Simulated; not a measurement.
Clean, relaxed (100) surface of Sb, space group Pm-3m (No. 221) (top face towards +c; atoms held fixed, by place in the list: 1):

```
CELL_PARAMETERS angstrom
3.06174 0.00000 0.00000
0.00000 3.06174 0.00000
0.00000 0.00000 23.12349
ATOMIC_POSITIONS crystal
Sb 0.00000 0.00000 0.36759
Sb 0.00000 0.00000 0.49538
Sb 0.00000 0.00000 0.62315
```

Computed with DFT PBEsol, scalar-relativistic, plane waves, PAW. Cutoff 420 eV; k points 9×9×1 on the computed 3-atom cell (Γ-centred); Gaussian smearing, width 0.10 eV; no spin polarisation. A dipole correction removes the field between periodic images along c.

CO is adsorbed on the top face, one adsorbate per 9.4 Å², and relaxed from 3 starting sites (fractions of a and b). The adsorption energy is E(slab + adsorbate) − E(slab) − E(free adsorbate, spin-polarised where open-shell). Heights count from the highest slab atom after relaxation. With the adsorbate the cell is lengthened along c to keep the vacuum.

```tsv
start	ends at	E_ads (eV)	height (Å)
top (Sb) at (0.00, 0.00)	not bound	0.09	4.18
hollow (Sb-Sb) at (0.50, 0.50)	not bound	0.04	2.73
bridge (Sb-Sb) at (0.00, 0.50)	not bound	0.08	3.33
```

It doesn't bind at this level of theory (ends above -0.1 eV count as unbound; no dispersion correction). Neighbouring adsorbates stand only 3.1 Å apart, and their interaction, mostly repulsion this close, counts into E_ads, so a lone one may still bind weakly.

Each end is the local minimum or symmetric point that its start leads to. This isn't the usual crystal structure of Sb. The slab is only 6.1 Å thick, so the energies aren't converged with thickness.

Wall-clock times, where recorded: PBEsol cell relaxation, 3.8 s on one thread of Intel Xeon 6975P-C (Granite Rapids); PBEsol relaxation (5 runs, 2 to 5 atoms), 18 s to 3.4 min each on one thread (processor not recorded). Each time covers all that its run computed. Some hosts were shared, so the times are rough. The program was a development build.
